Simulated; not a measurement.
## La3Tl: stiffness from a series of strains

```
CELL_PARAMETERS angstrom
5.06000 0.00000 0.00000
0.00000 5.06000 0.00000
0.00000 0.00000 5.06000
ATOMIC_POSITIONS crystal
La 0.00000 0.50000 0.50000
La 0.50000 0.00000 0.50000
La 0.50000 0.50000 0.00000
Tl 0.00000 0.00000 0.00000
```

Atom numbers follow the list: La1, La2, La3, Tl4.

The cell comes from COD entry 1522573, which wasn't checked; take it as a given geometry.

Spin–orbit coupling is left out, though it moves levels of the heavy atoms by tenths of an eV or more.

These are results of DFT, LDA, all-electron LAPW, scalar-relativistic, not measurements.

Numerical set-up: a Γ-centred 8×8×8 k mesh, Fermi–Dirac smearing of 0.08 eV, basis error target 0.5 meV/atom, no spin polarisation.

The strain is applied along the Cartesian axes of the cell as listed (the other components stay zero). Fractional coordinates are held (clamped ions).

σ is the change of stress from the unstrained cell, whose pressure is -3.59 GPa (positive in compression); in σ tension is positive, so slopes are stress–strain coefficients at that pressure. In a metal the k mesh adds noise.

Only quantities that a quadratic follows smoothly over the whole series are listed; rougher ones are left out.

| εzz | σzz (GPa) | σxx (GPa) |
| --- | --- | --- |
| -0.0200 | -1.05 | -0.52 |
| -0.0100 | -0.51 | -0.25 |
| 0.0000 | 0.00 | 0.00 |
| 0.0200 | 0.96 | 0.45 |

**Question.** Fit the series and read off the stiffness at zero strain.

**Answer.** Least-squares fits y = p0 + p1 x + p2 x² to the rows give σzz (GPa): p1 = 50.2, p2 = -120; σxx (GPa): p1 = 24.2, p2 = -89. So C11 = 50 GPa and C12 = 24 GPa, which gives B = (C11 + 2 C12)/3 = 33 GPa.

**Question.** One run, at εzz = 0.0100, is withheld. Predict its row.

**Answer.** The fits give 0.49, 0.23; the run gave 0.49, 0.23.

Time and hardware: 5 timed runs behind this (inputs of 4 atoms) took 56 s to 2.5 min of wall time each (median 1.8 min), on one thread of Intel Xeon 6975P-C (Granite Rapids) or Intel Xeon Platinum 8488C (Sapphire Rapids). Launch command: `dft run input.yaml --threads 1 --pin off --max-ram 4096MiB --backend cpu --events-out ev --progress --plain --runs-dir out`. The hosts were shared, and the program was a development build.
